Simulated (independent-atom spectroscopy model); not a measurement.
**K₂Zr₇Cl₁₈: electron backscattering and penetration**

Material: K₂Zr₇Cl₁₈, density 3.281 g/cm³ (from a DFT-relaxed cell). Monte Carlo simulation with 6000 electron tracks, free-atom Dirac elastic cross sections and the Joy-Luo stopping power; no straggling, secondaries or channelling.

Beam tilt 45° from the normal.

| beam (keV) | backscatter coefficient | mean exit energy / beam energy | depth holding 99 % of tracks (nm) | median deposition depth (nm) | radius holding 90 % of exits (nm) |
| --- | --- | --- | --- | --- | --- |
| 3 | 0.38 | 0.70 | 120 | 33 | 73 |
| 7 | 0.39 | 0.72 | 460 | 130 | 280 |
| 10 | 0.39 | 0.72 | 810 | 230 | 510 |

Run: 0.75 s of CPU time on 1 thread of Intel(R) Xeon(R) Processor @ 2.60GHz (shared host), peak memory 0.87 GiB.
